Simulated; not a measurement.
The relaxed structure here is a generated cell of CdTe: the first start was made by placing the elements on the sites of a structure type, and the end was not matched to a known phase here, so it may be hypothetical. Known forms of CdTe include space group No. 216.

One stationary structure of CdTe. All values below come from r2SCAN (plane waves to 500 eV, PAW, scalar-relativistic).

```cif
data_Cd3Te3
_chemical_formula_sum 'Cd3 Te3'
_space_group_name_H-M_alt 'P 1'
_space_group_IT_number 1
_cell_length_a 5.87049
_cell_length_b 5.87049
_cell_length_c 5.87049
_cell_angle_alpha 90.000
_cell_angle_beta 90.000
_cell_angle_gamma 90.000
loop_
_space_group_symop_operation_xyz
  'x, y, z'
loop_
_atom_site_label
_atom_site_type_symbol
_atom_site_fract_x
_atom_site_fract_y
_atom_site_fract_z
_atom_site_occupancy
Cd1 Cd 0.00000 0.50000 0.50000 1
Cd2 Cd 0.50000 0.50000 0.00000 1
Cd3 Cd 0.50000 0.00000 0.50000 1
Te1 Te 0.50000 0.00000 0.00000 1
Te2 Te 0.00000 0.00000 0.50000 1
Te3 Te 0.00000 0.50000 0.00000 1
```

Task: Determine the symmetry and give the standard cell with its independent sites.

Result: Space group Pm-3m (No. 221); a = 5.870 Å, b = 5.870 Å, c = 5.870 Å, α = 90.00°, β = 90.00°, γ = 90.00°

```json
[
 {"atom": "Cd", "site": "3c", "symmetry": "4/mm.m", "x": "0.0000", "y": "0.5000", "z": "0.5000"},
 {"atom": "Te", "site": "3d", "symmetry": "4/mm.m", "x": "0.0000", "y": "0.0000", "z": "0.5000"}
]
```

This is the AFLOW prototype AB_cP6_221_c_d (as in NbO).

Task: Give the shortest distances between elements (the closest pairs, up to four, under 3.6 Å).

Result: Cd–Te 2.94 Å.

The volume per atom comes out as 33.72 Å³, the band gap is no gap (metallic) and the density of states at the Fermi level is about 0.78 states/eV/atom (0.05 eV Fermi–Dirac broadening, 8×8×8 k-mesh).

No spin polarisation in the result.

The run could not lose the symmetry of its start, so the end can be a saddle point.

All atoms sit on sites fixed by symmetry, so only the cell could relax.
